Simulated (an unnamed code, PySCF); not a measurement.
A molecule has these computed properties:

```
Property                                                                                                                                                                                                   Value
-------------------------------------------------------------------------------------------------------------------------------------------------------------------------------------------------  -------------
atomisation energy (CCSD(T)/CBS(def2-TZVPP,def2-QZVPP) + [CCSDT(Q) - CCSD(T)]/def2-TZVPP + [CCSDTQ - CCSDT(Q)]/def2-SVP, the unnamed code; electronic, to ground-state atoms. No spin-orbit coupling)        63.9 kcal/mol
vertical electron affinity (to the singlet; negative means unbound) (CCSD(T)/CBS(def2-TZVPPD,def2-QZVPPD), the unnamed code; geometry B3LYP-D3(BJ)/def2-TZVP (unnamed code). Frozen core, no spin-orbit coupling)        2.56 eV
dipole moment (PBE/def2-TZVPD, PySCF; gas phase, geometry B3LYP-D3(BJ)/def2-TZVP)                                                                                                                         1.30 D
dipole moment (PBE0/def2-TZVPD, PySCF; gas phase, geometry B3LYP-D3(BJ)/def2-TZVP)                                                                                                                        1.53 D
mean static polarisability (CAM-B3LYP/def2-TZVPD, PySCF; gas phase, geometry B3LYP-D3(BJ)/def2-TZVP)                                                                                                  54.2 bohr³
dipole moment (CAM-B3LYP/def2-TZVPD, PySCF; gas phase, geometry B3LYP-D3(BJ)/def2-TZVP)                                                                                                                   1.66 D
atomisation energy De (CCSD(T)/CBS(def2-TZVPPD,def2-QZVPPD), the unnamed code; geometry B3LYP-D3(BJ)/def2-TZVP (unnamed code). Frozen core, no spin-orbit coupling)                                                 265.4 kJ/mol
mean static polarisability (PBE/def2-TZVPD, PySCF; gas phase, geometry B3LYP-D3(BJ)/def2-TZVP)                                                                                                        57.1 bohr³
```

Q: To which candidate do these values belong?
A. CdTe (SMILES [Cd]=[Te])
B. HTe (SMILES [TeH], multiplicity 2)
C. H2Cl2Si (SMILES Cl[SiH2]Cl)
D. ClTe (SMILES Cl[Te], multiplicity 2)

A: D, ClTe (SMILES Cl[Te], multiplicity 2). The others differ: H2Cl2Si (SMILES Cl[SiH2]Cl) has dipole moment 1.30 D (CAM-B3LYP/def2-TZVPD, PySCF) and dipole moment 1.24 D (PBE0/def2-TZVPD, PySCF); CdTe (SMILES [Cd]=[Te]) has dipole moment 4.56 D (PBE/def2-TZVPD, PySCF; gas phase, geometry PBE0-D3(BJ)/def2-TZVP) and dipole moment 5.22 D (PBE0/def2-TZVPD, PySCF; gas phase, geometry PBE0-D3(BJ)/def2-TZVP); HTe (SMILES [TeH], multiplicity 2) has dipole moment 0.08 D (PBE/def2-TZVPD, PySCF; gas phase, geometry PBE0-D3(BJ)/def2-TZVPD) and dipole moment 0.13 D (PBE0/def2-TZVPD, PySCF; gas phase, geometry PBE0-D3(BJ)/def2-TZVPD).

The unnamed code is a first-principles code.
